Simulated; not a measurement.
B$_{2}$C:
```xyz
6
Lattice="3.9137 0.0000 0.0000 0.0000 3.9137 0.0000 0.0000 0.0000 28.0000" Properties=species:S:1:pos:R:3 pbc="T T F"
C      0.0000     0.0000    14.0000
C      1.9569     1.9569    14.0000
B      0.6068     2.5637    14.5439
B      3.3069     1.3500    14.5439
B      2.5637     3.3069    13.4561
B      1.3500     0.6068    13.4561
```
Free-standing layer in the xy plane with vacuum along z and no interaction between images.

Relaxed with r²SCAN+D4.

**Question.** All from DFT-r²SCAN+D4 with PAW potentials, unless another level is named. Give the electron affinity (Kohn–Sham).

**Answer.** 3.35 eV.

**Question.** Give the ionisation potential (Kohn–Sham).

**Answer.** 5.04 eV.

**Question.** Predict the HSE06 ionisation potential.

**Answer.** 5.41 eV.

Space group P-42_1m (buckled pentagonal (penta-graphene)-type). The layer was typed in or built on a layer type; whether it exists free-standing was not checked. The r²SCAN+D4 relaxation kept the symmetry of its start; whether a distortion lowers the energy is not shown.

Potentials: the later of the program's two PAW sets.

Edges and masses are those of Kohn–Sham bands, whose gap is no quasiparticle gap.
